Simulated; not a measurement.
The relaxed structure here is a generated cell of SnS: the first start was made by placing the elements on the sites of a structure type, and the end was not matched to a known phase here, so it may be hypothetical. Known forms of SnS include space group No. 62.

A relaxed structure of SnS. Method: PBEsol (plane waves to 420 eV, PAW, scalar-relativistic).

```
CELL_PARAMETERS angstrom
      3.60286     0.00000     0.00000
      0.00000     3.60286     0.00000
      0.00000     0.00000     7.85136
ATOMIC_POSITIONS crystal
  Sn 0.00000 0.50000 0.00000
  Sn 0.50000 0.00000 0.50000
  S  0.00000 0.00000 0.25000
  S  0.00000 0.00000 0.75000
```

Task: Determine the symmetry and give the standard cell with its independent sites.

Result: Space group P4₂/mmc (No. 131); a = 3.6029 Å, b = 3.6029 Å, c = 7.8514 Å, α = 90.00°, β = 90.00°, γ = 90.00°

```
atom  site  symmetry       x       y       z
----  ----  --------  ------  ------  ------
Sn      2c      mmm.  0.0000  0.5000  0.0000
S       2e      -4m2  0.0000  0.0000  0.2500
```

Task: Give the shortest distances between elements (the closest pairs, up to four, under 3.6 Å).

Result: S–Sn 2.66 Å.

| Property | Value |
|---|---|
| Volume per atom | 25.48 Å³ |
| Band gap | no gap (metallic) |
| Density of states at the Fermi level | about 0.54 states/eV/atom (0.05 eV Fermi–Dirac broadening, 13×13×6 k-mesh) |

No spin polarisation in the result.

The run could not lower the symmetry of its start; a shaken copy of this end point relaxes with PBEsol to Pma2 (No. 28), 0.14 eV/atom lower.
